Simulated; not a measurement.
Ti (space group P6/mmm), frozen-phonon scan

Starting cell, Ti (space group P6/mmm):

```yaml
crystal:
  lattice:
    - [8.90185, 0.00000, 0.00000]
    - [-2.22546, 3.85461, 0.00000]
    - [0.00000, 0.00000, 2.77064]
  atoms:
    - { symbol: Ti, position: [0.00000, 0.00000, 0.00000] }
    - { symbol: Ti, position: [0.50000, 0.00000, 0.00000] }
    - { symbol: Ti, position: [0.16667, 0.66667, 0.50000] }
    - { symbol: Ti, position: [0.66667, 0.66667, 0.50000] }
    - { symbol: Ti, position: [0.33333, 0.33333, 0.50000] }
    - { symbol: Ti, position: [0.83333, 0.33333, 0.50000] }
```

The atoms are displaced by Q × the pattern below (from a DFPT mode at M = (0.5, 0.0, 0.0), largest move 1; Q in Å), at fixed cell. (q is in reciprocal vectors of the primitive cell; the cell shown is doubled to hold the pattern.)

| atom | x | y | z |
|---|---|---|---|
| Ti3 | 0.866 | 0.500 | 0.000 |
| Ti4 | -0.866 | -0.500 | 0.000 |
| Ti5 | 0.866 | 0.500 | 0.000 |
| Ti6 | -0.866 | -0.500 | 0.000 |

Atoms not listed stay in place.

All values below come from LDA (plane waves to 420 eV, PAW, scalar-relativistic). k mesh 6×12×17 (Γ-centred), Fermi-Dirac smearing 0.05 eV. Energies are smeared free energies. Left out: 2 of 13 points, with atoms too close for the PAW data. With partly filled bands, energies and forces of such displacements shift with the k mesh and the smearing. This structure of Ti comes from the Materials Project and wasn't matched to a measured cell, so whether it has been observed is unchecked; the measured ambient cells at hand have space group No. 194 or 229. Ti is run without spin polarisation. Ti was relaxed with its symmetry unable to fall. ΔE is measured from the undisplaced structure.

```tsv
Q (Å)	ΔE (meV/cell)	−dE/dQ from forces (eV/Å)
-0.083	123	2.955
-0.067	79	2.362
-0.050	44	1.770
-0.033	20	1.178
-0.017	5	0.589
0.000	0	0.000
0.017	5	-0.589
0.033	20	-1.178
0.050	44	-1.770
0.067	79	-2.362
0.083	123	-2.955
```

Summary:

| Item | Value |
|---|---|
| Energy at Q = 0.083 Å | 123 meV/cell |
| Space group of the distorted cell | Pmmm (No. 47), lowered from P6/mmm |
| Symmetry of the curve | even: the same for both signs |
| Shape of the curve | a single well with its minimum at or next to zero displacement |
| Harmonic wavenumber from the curvature (finite differences) | 224 cm⁻¹ |

(For displaced atoms, the force is minus the slope of the energy, and its curvature is a force constant, which sets phonon frequencies.)
